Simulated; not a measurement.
The relaxed structure here is a generated cell of InSe: the first start was made by a random draw of sites in a space group, and the end was not matched to a known phase here, so it may be hypothetical. Known forms of InSe include space group No. 194.

A relaxed structure of InSe. Space group P-62m (No. 189). Calculation: PBE (plane waves to 420 eV, PAW, scalar-relativistic).

Space group P-62m (No. 189); a = b = 6.846 Å, c = 6.583 Å, α = β = 90.00°, γ = 120.00°

```tsv
atom	site	symmetry	x	y	z
In	2d	-6..	0.3333	0.6667	0.5000
In	2c	-6..	0.3333	0.6667	0.0000
Se	3f	m2m	0.2684	0.2684	0.0000
Se	1b	-62m	0.0000	0.0000	0.5000
```

For InSe, the volume per atom comes out as 33.40 Å³. The band gap is no gap (metallic), the density of states at the Fermi level is about 0.41 states/eV/atom (0.05 eV Fermi–Dirac broadening, 8×8×7 k-mesh) and the shortest distances is In–Se 2.53 Å; Se–Se 3.18 Å; In–In 3.29 Å.

Band energies at high-symmetry points (eV from the Fermi level; labels of this space group; no spin-orbit coupling), from −5 eV up to 3.8 eV:

```csv
point,energies
Γ,-4.69 -4.69 -4.56 -3.95 -3.07 -1.72 -1.72 -1.16 -1.16 -1.03 -1.03 -0.58 -0.44 0.21 0.53 0.53 1.03 3.19 3.64 3.64
M,-4.18 -4.10 -3.78 -3.29 -3.12 -3.04 -2.75 -2.29 -2.13 -1.45 -0.32 -0.32 0.47 0.64 0.71 1.34 1.49 2.45 3.21 3.56
K,-4.34 -4.17 -4.17 -2.92 -2.79 -2.79 -2.68 -2.43 -2.43 -0.71 -0.71 0.09 0.28 0.35 0.35 1.23 1.23 2.77 2.77 2.90
A,-4.65 -4.65 -4.01 -2.34 -2.23 -2.23 -1.29 -1.13 -1.13 -0.66 -0.66 0.17 0.72 0.72 1.77 2.65 3.15 3.28
L,-4.82 -4.05 -3.32 -2.75 -2.49 -2.26 -2.25 -1.74 -0.55 -0.46 -0.44 0.13 1.02 1.24 1.50 2.84 2.95 3.14 3.19 3.58 3.63
H,-4.40 -2.67 -2.50 -2.48 -2.48 -1.84 -1.84 -0.55 -0.55 -0.45 0.45 0.45 0.52 2.42 2.42 2.56 2.89 2.89 3.54 3.54
```

The run was not spin-polarised, so magnetic states were not tried.

The run could not lose the symmetry of its start: the end is stationary, and may be a saddle point rather than a minimum.
